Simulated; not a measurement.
Input file for the program:

Input:
```yaml
crystal:
  lattice:
    - [-1.8782170857, 1.8782170857, 7.1576408838]
    - [1.8782170857, -1.8782170857, 7.1576408838]
    - [1.8782170857, 1.8782170857, -7.1576408838]
  atoms:
    - { symbol: Rb, position: [0.0, 0.0, 0.0] }
    - { symbol: Co, position: [0.75, 0.25, 0.5] }
    - { symbol: Co, position: [0.25, 0.75, 0.5] }
    - { symbol: As, position: [0.3412579589, 0.3412579589, 0.0] }
    - { symbol: As, position: [0.6587420411, 0.6587420411, 0.0] }
kpoints:
  mp_grid: { grid: [15, 15, 15] }
hamiltonian:
  xc: r2scan
  pseudopotentials: { kind: paw }
scf:
  occupations: { method: gaussian, width: 0.05 }
relax:
  f_tol: 0.01
  max_steps: 60
  cell: { stress_tol: 0.008 }
output: { eigenvalues: true }
```

Output (shortened):

```
basis.fft_grid_basis auto: the FFT boxes are laid along the combinations [[1, 0, 1], [0, 1, 1], [0, 0, 1]] of the cell's own vectors, 3.756, 3.756 and 7.635 Å …
Pseudopotential: Rb, paw, valence charge 9
Pseudopotential: Co, paw, valence charge 17
Pseudopotential: As, paw, valence charge 15
Functional definition: r2SCAN
Crystal: 5 atoms, lattice volume = 101.000 Å³
Basis set: ecut = 500 eV, 2559 PW (Γ), FFT grids on a1+a3, a2+a3, a3, exchange–correlation on 120×120×240 points (64 copies of the dense FFT grid, shifted against one another)
Bands: 44, of which v1, the nominal top of the filled ones, is band 37 counted from 1 (36 counted from 0)
Symmetry: 16 space group operations
Space group: I4/mmm (ITA 139), of the structure as read, at distance tolerance 4.7e-5 Å
k-points: 288 of 3375
SCF iter   1: F=—  HF=-23271.973141 eV  |F-HF|=—  |Δ(HF+E_count)|=         —  Δρ=7.17e-3  dr2=3.68e-2  dr2_τ=7.81e-2  ethr=1.77e-3  ⟨swp⟩=7.0  Hψ=49547  notcnv=0  defer=3
preconditioner: auto → LDOS
SCF iter   2: F=—  HF=-23272.104669 eV  |F-HF|=—  |Δ(HF+E_count)|=   1.32e-1  Δρ=7.09e-3  dr2=4.43e-2  dr2_τ=8.79e-4  ethr=5.03e-5  ⟨swp⟩=2.4  Hψ=27079  notcnv=0  defer=757
SCF iter   3: F=—  HF=-23272.099278 eV  |F-HF|=—  |Δ(HF+E_count)|=   5.39e-3  Δρ=5.12e-3  dr2=1.66e-2  dr2_τ=1.86e-4  ethr=5.03e-5  ⟨swp⟩=2.0  Hψ=21526  notcnv=0  defer=757
SCF iter   4: F=—  HF=-23272.097252 eV  |F-HF|=—  |Δ(HF+E_count)|=   2.03e-3  Δρ=5.18e-4  dr2=3.59e-4  dr2_τ=6.07e-5  ethr=2.27e-5  ⟨swp⟩=2.0  Hψ=16788  notcnv=0  defer=757
SCF iter   5: F=—  HF=-23272.097051 eV  |F-HF|=—  |Δ(HF+E_count)|=   2.00e-4  Δρ=3.87e-4  dr2=1.43e-4  dr2_τ=1.26e-6  ethr=4.92e-7  ⟨swp⟩=2.0  Hψ=20139  notcnv=0  defer=757
SCF iter   6: F=—  HF=-23272.097038 eV  |F-HF|=—  |Δ(HF+E_count)|=   1.30e-5  Δρ=1.03e-4  dr2=8.69e-6  dr2_τ=4.56e-7  ethr=1.96e-7  ⟨swp⟩=1.5  Hψ=12318  notcnv=0  defer=757
SCF iter   7: F=—  HF=-23272.097050 eV  |F-HF|=—  |Δ(HF+E_count)|=   1.12e-5  Δρ=1.17e-5  dr2=9.30e-8  dr2_τ=7.30e-9  ethr=1.37e-10  ⟨swp⟩=10.2  Hψ=69431  notcnv=0
SCF iter   8: F=-23272.097050 eV  HF=-23272.097050 eV  |F-HF|=6.58e-10  |Δ(HF+E_count)|=   6.47e-8  Δρ=2.70e-6  dr2=4.43e-9  dr2_τ=2.22e-10  ethr=1.27e-10  ⟨swp⟩=2.4  Hψ=44744  notcnv=0
SCF 1 converged in 8 iterations: F = -23272.097050 eV  dr2 = 4.43e-9
relax step   1: F+E_penalty+E_count = -23272.09704973 eV  Δ(F+E_penalty+E_count) = +0.000e0 eV  max|allowed force component| = 8.295e-3 eV/Å  Δτ_max = 0.0000 Å  P = -0.013 GPa  Ω = 101.000 Å³  (8 SCF iters, dr2 threshold 1.00e-7 eV, accepted)
Crystal: 5 atoms, lattice volume = 101.039 Å³
iter 1 solved again at ethr=1.33e-8 eV; its pass at ethr=3.10e-3 eV (dr2=9.67e-6 eV) is discarded
SCF iter   1: F=—  HF=-23272.097035 eV  |F-HF|=—  |Δ(HF+E_count)|=         —  Δρ=8.16e-5  dr2=1.01e-5  dr2_τ=3.99e-5  ethr=1.33e-8  ⟨swp⟩=3.0  Hψ=56839  notcnv=0
preconditioner: auto → LDOS
SCF iter   2: F=—  HF=-23272.097059 eV  |F-HF|=—  |Δ(HF+E_count)|=   2.42e-5  Δρ=5.42e-5  dr2=3.88e-6  dr2_τ=1.36e-7  ethr=1.33e-8  ⟨swp⟩=2.0  Hψ=23216  notcnv=0
SCF iter   3: F=—  HF=-23272.097058 eV  |F-HF|=—  |Δ(HF+E_count)|=   1.22e-6  Δρ=3.30e-5  dr2=7.70e-7  dr2_τ=6.49e-9  ethr=5.31e-9  ⟨swp⟩=2.2  Hψ=17857  notcnv=0
SCF iter   4: F=—  HF=-23272.097058 eV  |F-HF|=—  |Δ(HF+E_count)|=   6.94e-8  Δρ=8.00e-6  dr2=3.83e-8  dr2_τ=1.57e-9  ethr=1.06e-9  ⟨swp⟩=2.0  Hψ=15888  notcnv=0
SCF iter   5: F=-23272.097058 eV  HF=-23272.097058 eV  |F-HF|=4.47e-10  |Δ(HF+E_count)|=   1.42e-8  Δρ=1.56e-6  dr2=9.22e-10  dr2_τ=1.08e-10  ethr=3.89e-12  ⟨swp⟩=3.4  Hψ=57356  notcnv=0
SCF 2 converged in 5 iterations: F = -23272.097058 eV  dr2 = 9.22e-10
relax step   2: F+E_penalty+E_count = -23272.09705761 eV  Δ(F+E_penalty+E_count) = -7.878e-6 eV  max|allowed force component| = 1.490e-3 eV/Å  Δτ_max = 0.0009 Å  P = -0.007 GPa  Ω = 101.039 Å³  energy of the carried Pulay correction = -1.329e-5 eV  (5 SCF …
Crystal: 5 atoms, lattice volume = 101.046 Å³
iter 1 solved again at ethr=5.96e-9 eV; its pass at ethr=3.10e-3 eV (dr2=4.35e-6 eV) is discarded
SCF iter   1: F=—  HF=-23272.097049 eV  |F-HF|=—  |Δ(HF+E_count)|=         —  Δρ=6.40e-5  dr2=4.91e-6  dr2_τ=1.87e-5  ethr=5.96e-9  ⟨swp⟩=3.0  Hψ=57441  notcnv=0
preconditioner: auto → LDOS
SCF iter   2: F=—  HF=-23272.097060 eV  |F-HF|=—  |Δ(HF+E_count)|=   1.08e-5  Δρ=5.12e-5  dr2=1.78e-6  dr2_τ=5.63e-8  ethr=5.96e-9  ⟨swp⟩=2.0  Hψ=22699  notcnv=0
SCF iter   3: F=—  HF=-23272.097060 eV  |F-HF|=—  |Δ(HF+E_count)|=   2.91e-7  Δρ=1.01e-5  dr2=5.64e-8  dr2_τ=1.28e-9  ethr=2.44e-9  ⟨swp⟩=2.0  Hψ=13763  notcnv=0
SCF iter   4: F=—  HF=-23272.097060 eV  |F-HF|=—  |Δ(HF+E_count)|=   9.47e-9  Δρ=7.63e-6  dr2=3.60e-8  dr2_τ=2.77e-10  ethr=7.73e-11  ⟨swp⟩=2.1  Hψ=22617  notcnv=0
SCF iter   5: F=—  HF=-23272.097060 eV  |F-HF|=—  |Δ(HF+E_count)|=   2.92e-9  Δρ=1.37e-6  dr2=8.67e-10  dr2_τ=8.15e-11  ethr=4.93e-11  ⟨swp⟩=2.0  Hψ=16220  notcnv=0
SCF iter   6: F=-23272.097060 eV  HF=-23272.097060 eV  |F-HF|=6.55e-11  |Δ(HF+E_count)|=  2.26e-10  Δρ=3.89e-7  dr2=1.03e-10  dr2_τ=5.29e-12  ethr=1.04e-12  ⟨swp⟩=4.1  Hψ=44621  notcnv=0
SCF 3 converged in 6 iterations: F = -23272.097060 eV  dr2 = 1.03e-10
relax step   3: F+E_penalty+E_count = -23272.09705977 eV  Δ(F+E_penalty+E_count) = -2.159e-6 eV  max|allowed force component| = 5.373e-4 eV/Å  Δτ_max = 0.0003 Å  P = +0.001 GPa  Ω = 101.046 Å³  energy of the carried Pulay correction = -1.555e-5 eV  (6 SCF …
Crystal: 5 atoms, lattice volume = 101.046 Å³
iter 1 solved again at ethr=2.84e-7 eV; its pass at ethr=3.10e-3 eV (dr2=2.07e-4 eV) is discarded
SCF iter   1: F=—  HF=-23272.097076 eV  |F-HF|=—  |Δ(HF+E_count)|=         —  Δρ=3.44e-6  dr2=5.25e-9  dr2_τ=4.57e-9  ethr=2.84e-7  ⟨swp⟩=3.7  Hψ=81578  notcnv=0
preconditioner: auto → LDOS
SCF iter   2: F=—  HF=-23272.097075 eV  |F-HF|=—  |Δ(HF+E_count)|=   5.83e-7  Δρ=1.97e-6  dr2=2.90e-9  dr2_τ=7.88e-10  ethr=7.20e-12  ⟨swp⟩=4.2  Hψ=40965  notcnv=0
SCF iter   3: F=—  HF=-23272.097075 eV  |F-HF|=—  |Δ(HF+E_count)|=  8.08e-10  Δρ=6.34e-7  dr2=1.91e-10  dr2_τ=6.78e-11  ethr=3.97e-12  ⟨swp⟩=2.0  Hψ=17043  notcnv=0
SCF iter   4: F=—  HF=-23272.097075 eV  |F-HF|=—  |Δ(HF+E_count)|=  6.55e-11  Δρ=8.06e-7  dr2=3.86e-10  dr2_τ=3.83e-12  ethr=1.00e-12  ⟨swp⟩=2.0  Hψ=16655  notcnv=0
SCF iter   5: F=—  HF=-23272.097075 eV  |F-HF|=—  |Δ(HF+E_count)|=  5.46e-11  Δρ=2.02e-7  dr2=3.20e-11  dr2_τ=1.48e-12  ethr=1.00e-12  ⟨swp⟩=2.0  Hψ=15768  notcnv=0
SCF iter   6: F=-23272.097075 eV  HF=-23272.097075 eV  |F-HF|=3.64e-12  |Δ(HF+E_count)|=  1.46e-11  Δρ=3.19e-8  dr2=7.23e-13  dr2_τ=1.08e-13  ethr=1.00e-12  ⟨swp⟩=5.7  Hψ=63836  notcnv=0
SCF 4 converged in 6 iterations: F = -23272.097075 eV  dr2 = 7.23e-13
relax step   4: F+E_penalty+E_count = -23272.09707510 eV  Δ(F+E_penalty+E_count) = -1.533e-5 eV  max|allowed force component| = 5.399e-4 eV/Å  Δτ_max = 0.0000 Å  P = +0.001 GPa  Ω = 101.046 Å³  stress off target by 2.81e-3 GPa  SCF on the basis re-selected at …
basis re-selected at this cell: Δ(F+E_penalty+E_count) = -1.533e-5 eV, ΔP = +0.000 GPa vs the last step
the relaxation is at rest under the 16 symmetry operations that the run kept from its start: a minimum is not shown …
SCF converged after 6 iterations
Free energy (F): -23272.097075 eV
Harris-Foulkes:  -23272.097075 eV  (|F-HF|=3.64e-12)
Internal energy: -23272.094324 eV  (E = F + TS)
E sigma→0 (E₀):  -23272.095700 eV
Entropy (-TS):   -0.002751 eV (-0.550 meV/atom)
Fermi energy:    10.872097 eV
--- Per-component energies (eV) ---
  E_band       = -1307.172662
  E_kinetic    = 1316.169526
  E_local      = -16149.523915  (includes V_loc(G=0)·N_el)
  E_nonlocal   = -247.502874
  E_hartree    = 7566.941950
  E_xc         = -590.297306
  E_vxc        = -782.418341  (∫ρ·V_xc dr)
  E_paw        = -9384.105814  (= ΣΔE_a)
  E_vpaw       = -624.367747  (= ΣTr[D̂ρ^β])
  E_aug_tail   = 0.000059  (compensation charges beyond the density's cutoff)
  E_vtau       = 46.586826  (kinetic-family band-sum trace: ∫τ·v_τ [+ j·A + Jᵃ·Aᵃ] dr)
  E_ewald      = -5780.123795
  E_core_change = -3.652155  (= ΣΔE_core)
  E_smearing   = -0.002751  (= −TS)
  E_closure    = 0.000000  (closes the sum)
  Σ components = -23272.097075   (vs F -23272.097075, Δ=0.00e0)
  [band-id]    e_kinetic+e_local+e_nonlocal+2·e_hartree+e_vxc+e_vpaw+e_augmentation_tail+e_vtau = -1307.172565   (vs E_band -1307.172662, Δ=9.71e-5)
--- Forces (eV/Å), atoms counted from 1 ---
  atom   1  Rb     0.00000000     0.00000000     0.00000000
  atom   2  Co     0.00000000     0.00000000     0.00000000
  atom   3  Co     0.00000000     0.00000000     0.00000000
  atom   4  As     0.00000000     0.00000000     0.00053995
  atom   5  As     0.00000000     0.00000000    -0.00053995
  max |Σ_I F_I| component: 3.50e-18 eV/Å
--- Stress (GPa, compression-positive) ---
        0.000300       0.000000       0.000000
        0.000000       0.000300       0.000000
        0.000000       0.000000       0.002812
  P = ⅓ Tr σ = 0.0011 GPa (0.011 kbar)
--- Band table (eV; the first three rows and the last of 288) ---
  k-point 0: bands = ["-87.7383", "-87.7219", "-49.7089", "-49.7089", "-49.6232", "-49.6232", "-49.4544", "-49.4348", "-25.5630", "-25.5601", "-25.5452", "-25.5452", "-25.5451", "-25.5441", "-25.5441", "-25.5432", "-25.5244", "-25.5241", "-18.1759", …
  k-point 1: bands = ["-87.7379", "-87.7222", "-49.7094", "-49.7049", "-49.6274", "-49.6228", "-49.4539", "-49.4353", "-25.5627", "-25.5600", "-25.5453", "-25.5452", "-25.5451", "-25.5443", "-25.5441", "-25.5433", "-25.5243", "-25.5241", "-18.1708", …
  k-point 2: bands = ["-87.7369", "-87.7232", "-49.7108", "-49.6934", "-49.6393", "-49.6218", "-49.4527", "-49.4364", "-25.5620", "-25.5596", "-25.5457", "-25.5454", "-25.5451", "-25.5446", "-25.5442", "-25.5436", "-25.5241", "-25.5238", "-18.1564", …
  k-point 287: bands = ["-87.7381", "-87.7221", "-49.7081", "-49.7080", "-49.6242", "-49.6241", "-49.4542", "-49.4351", "-25.5628", "-25.5600", "-25.5453", "-25.5452", "-25.5451", "-25.5442", "-25.5441", "-25.5433", "-25.5245", "-25.5240", "-18.1733", …
--- Relaxed structure (3 steps of the walk, 3 accepted, 1 SCFs on fresh bases) ---
  F+E_penalty+E_count = -23272.09707510 eV   max|allowed force component| = 5.399e-4 eV/Å   (the final SCF, on the basis selected at the relaxed cell)
  cell:  # Å, volume = 101.0458 Å³
    - [-1.8776448515046256, 1.8776448515046256, 7.1652503107178696]
    - [1.8776448515046256, -1.8776448515046256, 7.1652503107178696]
    - [1.8776448515046256, 1.8776448515046256, -7.1652503107178696]
  atoms:
    - { symbol: Rb, position: [0.0, 0.0, 0.0] }
    - { symbol: Co, position: [0.75, 0.25000000000000006, 0.5] }
    - { symbol: Co, position: [0.25000000000000006, 0.75, 0.5] }
    - { symbol: As, position: [0.3411797765973689, 0.3411797765973689, 0.0] }
    - { symbol: As, position: [0.6588202234026312, 0.6588202234026312, 0.0] }
```

Cost: very roughly 5 core-minutes on shared cores.

The workflow started from a Materials Project entry (that database holds measured and hypothetical structures alike); the Crystallography Open Database copy checked does not list it. Its standing as an ambient phase is unchecked. The r²SCAN relaxation kept the symmetry of its start; its stability against distortions is not shown here. The run is not spin-polarised. Scalar-relativistic: spin–orbit coupling is off unless named, which matters more the heavier the elements.

Potentials: the later of the program's two PAW sets.

The program is a plane-wave DFT code.
